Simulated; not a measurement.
The relaxed structure here is a generated cell of Sn: the first start was made by placing the elements on the sites of a structure type, and the end was not matched to a known phase here, so it may be hypothetical. Known forms of Sn include space group No. 141, 227.

One stationary structure of Sn. Space group Pm-3m (No. 221), simple cubic type. All values below come from PBEsol (plane waves to 420 eV, PAW, scalar-relativistic).

Space group Pm-3m (No. 221); a = 3.0317 Å, b = 3.0317 Å, c = 3.0317 Å, α = 90.00°, β = 90.00°, γ = 90.00°

```json
[
 {"atom": "Sn", "site": "1a", "symmetry": "m-3m", "x": "0.0000", "y": "0.0000", "z": "0.0000"}
]
```

| Item | Result |
|---|---|
| Volume per atom | 27.87 Å³ |
| Band gap | no gap (metallic) |
| Density of states at the Fermi level | about 0.83 states/eV/atom (0.05 eV Fermi–Dirac broadening, 15×15×15 k-mesh) |
| Shortest distances | Sn–Sn 3.03 Å |
| k-mesh | 15×15×15 |

No spin polarisation in the result.

The run could not lose the symmetry of its start, so the end can be a saddle point.
